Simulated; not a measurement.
# A decomposition energy, worked out: Te3Ru

The calculation used an electronic-structure code, DFT PBE, scalar-relativistic, plane waves, PAW. All cells share a 420 eV cutoff and Γ-centred k meshes spaced at most about 0.3 Å⁻¹ (about 0.25 or finer for metals, 2π included). No spin polarisation.

The zero of energy is the elements' standard structures at the same level; no fitted shifts are applied.

These are static total energies at zero pressure. No dispersion correction is applied, so the spacing and binding between layers, chains or molecules are poorly described (Te3Ru P4/mmm). These runs have no spin–orbit coupling, which can matter for Te. The reference form of Te is held partly by dispersion forces, which this level lacks.

A trial structure of Te3Ru (reached from: Cu3Ni type (Cmmm), changed on relaxing; relaxed: space group P4/mmm (No. 123), a = 3.167 Å, c = 10.664 Å) has a formation energy of 0.114 eV/atom. At its composition the lowest mixture among the elements and 1 reference phase computed alike (others may be missing) consists of these:

```json
{"phase": "Te (solid)", "source": "element", "ΔE_f (eV/atom)": "0.000"}
{"phase": "Te2Ru (Pnnm)", "source": "Materials Project", "ΔE_f (eV/atom)": "-0.311"}
```

**Question.** Write the balanced decomposition and find its energy per atom, per formula unit and per mole of formula units.

**Answer.** Balancing Te and Ru gives Te3Ru → Te + Te2Ru. The left side holds 4 atoms, and the products take 1/4 (Te) and 3/4 (Te2Ru) of them. The mixture therefore lies at 1/4 × (0.000) + 3/4 × (-0.311) = -0.233 eV/atom. The reaction energy is -0.233 − (0.114) = -0.347 eV/atom. Times 4 atoms that is -1.388 eV per Te3Ru, and times 96.485 it is -134 kJ per mole of Te3Ru. Decomposition is downhill, so the trial structure is unstable against this mixture.
